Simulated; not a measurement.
## Sn-119 Mössbauer parameters in Li₂SiSnCO₇

Cell: a computed structure from the Materials Project (it need not be an observed phase), atoms as given.

Space group P2_1/m (No. 11); a = 5.1136, b = 6.5681, c = 8.6675 Å, β = 92.16°.

| site | Wyckoff | site symmetry | x | y | z |
| --- | --- | --- | --- | --- | --- |
| Li | 4f | 1 | 0.2203 | 0.5027 | 0.7830 |
| Si | 2e | m | 0.7129 | 0.7500 | 0.5802 |
| Sn | 2e | m | 0.7945 | 0.2500 | 0.6463 |
| C | 2e | m | 0.7343 | 0.2500 | 0.9458 |
| O11 | 2e | m | 0.3027 | 0.7500 | 0.9112 |
| O12 | 2e | m | 0.9672 | 0.2500 | 0.8868 |
| O13 | 2e | m | 0.5360 | 0.2500 | 0.8408 |
| O14 | 4f | 1 | 0.8264 | 0.9462 | 0.6765 |
| O16 | 2e | m | 0.1879 | 0.2500 | 0.5994 |
| O17 | 2e | m | 0.3886 | 0.7500 | 0.5661 |

One atom of each set is listed.

The numbers come from a DFT calculation (r2SCAN, plane waves and PAW, scalar-relativistic, 500 eV cutoff, Γ-centred 5×4×3 k-points, Fermi–Dirac smearing 0.02 eV).

Isomer shifts (against SnO₂) follow from the electron density at the nucleus, δ = α(ρ − ρ₀), with α = 0.093 mm s⁻¹ a₀³ and ρ₀ = 183072.84 a₀⁻³ from a line fitted to 8 measured compounds at this level of theory (rms miss 0.14 mm/s). ΔE_Q = ½eQV_zz(1 + η²/3)^½ with Q = -0.132 b for the 23.9 keV state.

(1) Where do the absorption lines lie?

Results:

(1) Sn (2 atoms a cell): δ = 0.11, |ΔE_Q| = 0.83 mm/s, a doublet at -0.30 and 0.52 mm/s.

At this cell the r2SCAN pressure is -5 GPa, so with r2SCAN the cell would shrink if it were relaxed. The entry's cell may itself be off. The largest force is 0.8 eV/Å, so the atoms aren't at the calculated equilibrium and relaxing them would move these values. Without spin–orbit coupling (the program notes it for Sn) the gradients can shift by some per cent, and by up to a factor of two, as the program warns. With these PAW files V_zz is typically within 2 to 3 % of all-electron values, but misses above 10 % occur on Sn.

Run time: the run behind this (24 atoms in its input) took 65 s (wall time) on one thread of Intel Xeon 6975P-C (Granite Rapids). The command was `dft run input.yaml --threads 1 --pin off --max-ram 2560MiB --backend cpu --events-out ev --progress --plain --runs-dir out`. The host was shared, and the program was a development build.
